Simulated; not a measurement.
InPt$_{3}$:
```cif
data_InPt3
_chemical_formula_sum 'Pt3 In1'
_space_group_name_H-M_alt 'P 1'
_space_group_IT_number 1
_cell_length_a 4.04902
_cell_length_b 4.04902
_cell_length_c 4.04902
_cell_angle_alpha 90.000
_cell_angle_beta 90.000
_cell_angle_gamma 90.000
loop_
_space_group_symop_operation_xyz
  'x, y, z'
loop_
_atom_site_label
_atom_site_type_symbol
_atom_site_fract_x
_atom_site_fract_y
_atom_site_fract_z
_atom_site_occupancy
Pt1 Pt 0.50000 0.50000 0.00000 1
Pt2 Pt 0.00000 0.50000 0.50000 1
Pt3 Pt 0.50000 0.00000 0.50000 1
In1 In 0.00000 0.00000 0.00000 1
```

Relaxed with DFT-PBE with PAW potentials. Indices refer to the conventional cell of Pm-3m, a = 4.0490 Å, b = 4.0490 Å, c = 4.0490 Å, α = 90.00°, β = 90.00°, γ = 90.00°.

Simulate the powder diffraction pattern (Cu Kα, λ = 1.54184 Å; lines above 1 %) up to 2θ = 90°.

Simulated powder pattern, Cu Kα, λ = 1.54184 Å (kinematic, ideal powder, no thermal factors, no anomalous dispersion; the 30 strongest lines at most, above 1 %, up to 2θ = 90°):

```tsv
2θ (°)	d (Å)	I/Imax (%)	hkl
21.95	4.049	3.6	(100)
31.24	2.863	3.2	(110)
38.51	2.338	100	(111)
44.77	2.025	49	(200)
50.40	1.811	1.9	(210)
55.60	1.653	1.4	(211)
65.17	1.432	33	(220)
78.32	1.221	39	(311)
82.53	1.169	12	(222)
```

The workflow started from an entry of the Crystallography Open Database (COD). Its standing as an ambient phase is unchecked. Symmetry was held in the PBE relaxation; its stability against distortions is not shown here. No spin polarisation was allowed. Scalar-relativistic: spin–orbit coupling is off unless named, which matters more the heavier the elements.

Potentials: the later of the program's two PAW sets.
